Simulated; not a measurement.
CdS (rock salt, space group No. 225) under volume change, plane-wave PAW PBE, scaled uniformly.

```
V (Å³/atom)  E − E(relaxed) (meV/atom)  P (GPa)
-----------  -------------------------  -------
18.871                            45.3     8.50
19.493                               …        …
20.115                               …        …
20.737                             0.0     0.01
21.360                             4.0    -1.98
21.982                            15.0    -3.65
22.604                            32.0    -5.06
```

**Question.** Some entries are withheld; supply them.

**Answer.** 
- 19.493, E − E(relaxed) (meV/atom): 19.0
- 19.493, P (GPa): 5.17
- 20.115, E − E(relaxed) (meV/atom): 4.5
- 20.115, P (GPa): 2.37

**Question.** What does a third-order Birch–Murnaghan fit give for V₀, B₀ and B′?

**Answer.** V₀ = 20.74 Å³/atom, B₀ = 72.0 GPa, B′ = 4.7.

Space group Fm-3m (rock salt). This is a known high-pressure phase of the composition, computed here at zero pressure and temperature. The PBE relaxation kept the symmetry of its start. At this level the phase is dynamically unstable (imaginary phonons).

Potentials: the later of the program's two PAW sets.
